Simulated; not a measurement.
With plane-wave PAW PBE, PrN in the rock salt structure (Fm-3m) relaxes to a = 5.060 Å. N has 6 nearest neighbours from 2.53 Å (octahedral); Pr has 6 nearest neighbours from 2.53 Å (octahedral).

Electronic character: metallic (no gap). The magnetic state found is ferromagnetic. The net moment is 0.94 μB per atom.

The workflow started from an entry of the Crystallography Open Database (COD). Its standing as an ambient phase is unchecked. Symmetry was held in the PBE relaxation; its stability against distortions is not shown here. Magnetic state: ferromagnetic, the only order run, not a proven ground state. The cell computed holds one magnetic atom, so no antiferromagnetic order was within reach. Caveat: open 4f shells can settle in a state that is not the lowest. No Hubbard U is applied. Scalar-relativistic: spin–orbit coupling is off unless named, which matters more the heavier the elements.

Potentials: the later of the program's two PAW sets.
